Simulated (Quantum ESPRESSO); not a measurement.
Field gradients of TePb from a PBE PAW density (pw.x of a modified build of Quantum ESPRESSO, JTH datasets) with the all-electron reconstruction of Petrilli and co-workers, 20 Ha, k-mesh 6×6×6 through Γ:

```yaml
crystal:
  lattice:
    - [0.00000, 3.23819, 3.33631]
    - [3.23819, 0.00000, 3.33631]
    - [3.23819, 3.23819, 0.00000]
  atoms:
    - { symbol: Te, position: [0.00000, 0.00000, 0.00000] }
    - { symbol: Pb, position: [0.50000, 0.50000, 0.50000] }
```
The cell was made here from a computed Materials Project entry: strained by +2 % along the cube axis and by -1 % across it, atoms relaxed (PBE without dispersion, pw.x of Quantum ESPRESSO, symmetry kept). The parent is TePb in Fm-3m. Stability against distortions was not tested.

Vzz is the sum of three terms, each taken along its main axis: the smooth valence density, the ions (nucleus and frozen core) with the augmentation charges of all other spheres, and the all-electron minus smooth density in the atom's own sphere. The split hangs on the datasets.  Cores are frozen. Te, Pb had no test against all-electron runs. Spin–orbit coupling is left out, a limit on Te, Pb.

| site | smooth valence density | ions and other spheres | own sphere | Vzz (a.u.) |
|---|---|---|---|---|
| Te (atom 1) | 0.010 | -0.010 | ___ | ___ |
| Pb (atom 2) | 0.013 | -0.010 | ___ | ___ |

Q: What belongs in the gaps?

A: 
- Te (atom 1), own sphere: 0.088
- Te (atom 1), Vzz (a.u.): 0.088
- Pb (atom 2), own sphere: 0.936
- Pb (atom 2), Vzz (a.u.): 0.938
